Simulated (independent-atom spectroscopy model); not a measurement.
**Angle-resolved photoemission from 0.37 nm MgO on Si**

Calculated: angle-resolved photoelectron peak ratio of a uniform film on a substrate, with effective attenuation lengths from TPP-2M inelastic mean free paths (nominal band gaps) corrected for elastic scattering by the single-scattering albedo, Dirac-Hartree-Slater cross sections, magic-angle geometry in the dipole approximation. Angles are from the surface normal. Film MgO (3.29 g/cm³) on Si (2.33 g/cm³), photon energy 9251.7 eV, peaks Mg 1s (film) and Si 1s (substrate).

Attenuation lengths: 13.2 nm for the film peak in the film, 12.4 nm for the substrate peak in the film and 12.1 nm in the substrate.

The ratio is R = R∞·[1 − exp(−d/(L_f cos θ))]/exp(−d/(L_s cos θ)), with L_f and L_s the first two lengths and R∞ = 0.5778 the ratio of the bulk signals, which holds the third.

```tsv
emission angle (°)	film/substrate ratio
0	0.0165
10	0.0168
20	0.0176
30	0.0191
40	0.0216
45	0.0235
50	0.0259
55	0.0291
```
